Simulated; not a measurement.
K$_{2}$LiScF$_{6}$ in space group Fm-3m (No. 225; K on 8c, Li on 4b, Sc on 4a, F on 24e) under volume change, r²SCAN in a plane-wave PAW code, atoms relaxed at each volume in a fixed cubic cell.

```csv
V (Å³/atom),E − E(relaxed) (meV/atom),P (GPa),gap on the k-mesh (eV)
12.151,21.4,6.29,7.81
12.552,8.9,3.80,7.76
12.953,2.1,1.72,7.71
13.353,0.0,0.01,7.67
13.754,1.8,-1.40,7.63
14.154,6.8,-2.56,7.60
14.555,14.5,-3.50,7.58
```

Question: What does a third-order Birch–Murnaghan fit give for V₀, B₀ and B′?

Answer: V₀ = 13.36 Å³/atom, B₀ = 51.5 GPa, B′ = 5.4.

Question: How does the gap respond to pressure near equilibrium?

Answer: dE_g/d ln V ≈ -1.3 eV, so dE_g/dP = −(dE_g/d ln V)/B₀ ≈ 24 meV/GPa (for the gap sampled on this mesh).

The workflow started from a Materials Project entry (that database holds measured and hypothetical structures alike); the Crystallography Open Database copy checked does not list it. Its standing as an ambient phase is unchecked. The cell was relaxed with r²SCAN under the symmetry of its start; its stability against distortions is not shown here. No spin polarisation was allowed.

Potentials: the later of the program's two PAW sets.
